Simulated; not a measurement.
ZnS (rock salt, Fm-3m), a = 5.0335 Å, b = 5.0335 Å, c = 5.0335 Å, α = 90.00°, β = 90.00°, γ = 90.00°; the cell used has 2 atoms.

Relaxed with PBE+D3(BJ).

Question: Which orbitals make up the states near the Fermi level in DFT-PBE+D3(BJ) with PAW potentials?

Answer: Within 0.5 eV of the Fermi level: S 3p 87 %, Zn 4s 5 %, Zn 3d 5 %. Projections are on Löwdin-orthogonalised atomic valence shells; empty p or d shells of many metals are not among them.

Question: Tabulate the density of states.

Answer: States/eV per cell of 2 atoms, in 0.25 eV bins, energy from the Fermi level.

```csv
E (eV),total,Zn 3d,S 3p,Zn 4s
-7.85,0.00,0.00,0.00,0.00
-7.60,0.00,0.00,0.00,0.00
-7.35,0.18,0.08,0.07,0.03
-7.10,0.95,0.55,0.29,0.10
-6.85,3.83,2.88,0.73,0.19
-6.60,14.31,13.19,1.00,0.06
-6.35,8.81,8.54,0.24,0.01
-6.10,11.00,10.82,0.08,0.01
-5.85,0.92,0.80,0.04,0.00
-5.60,0.00,0.00,0.00,0.00
-5.35,0.89,0.40,0.33,0.15
-5.10,1.29,0.40,0.64,0.21
-4.85,1.81,0.42,1.03,0.27
-4.60,1.50,0.32,0.84,0.23
-4.35,0.70,0.13,0.40,0.10
-4.10,0.69,0.10,0.44,0.09
-3.85,0.76,0.08,0.53,0.08
-3.60,0.80,0.07,0.58,0.08
-3.35,0.85,0.06,0.64,0.08
-3.10,0.91,0.06,0.72,0.07
-2.85,1.02,0.06,0.83,0.06
-2.60,1.21,0.06,1.03,0.05
-2.35,1.22,0.06,1.05,0.05
-2.10,1.21,0.06,1.04,0.04
-1.85,1.20,0.06,1.05,0.03
-1.60,1.20,0.06,1.05,0.02
-1.35,1.20,0.06,1.06,0.02
-1.10,1.21,0.06,1.08,0.01
-0.85,1.22,0.06,1.11,0.01
-0.60,1.20,0.06,1.09,0.01
-0.35,1.17,0.06,1.08,0.00
-0.10,0.79,0.04,0.72,0.02
0.15,0.05,0.00,0.01,0.04
0.40,0.08,0.00,0.01,0.06
0.65,0.10,0.00,0.02,0.07
0.90,0.13,0.00,0.02,0.09
1.15,0.16,0.00,0.03,0.10
1.40,0.19,0.00,0.04,0.11
1.65,0.22,0.00,0.05,0.13
1.90,0.26,0.00,0.06,0.14
2.15,0.30,0.00,0.07,0.16
2.40,0.35,0.00,0.08,0.18
2.65,0.40,0.00,0.10,0.20
2.90,0.47,0.00,0.11,0.22
3.15,0.55,0.00,0.14,0.25
3.40,0.72,0.00,0.19,0.32
3.65,0.86,0.01,0.22,0.36
3.90,0.69,0.00,0.14,0.25
4.15,0.89,0.00,0.14,0.27
4.40,0.87,0.00,0.13,0.25
4.65,0.41,0.00,0.07,0.13
```

This is a known high-pressure phase of the composition, computed here at zero pressure and temperature. The cell was relaxed with PBE+D3(BJ) under the symmetry of its start; its stability against distortions is not shown here.

Potentials: the earlier of the program's two PAW sets.
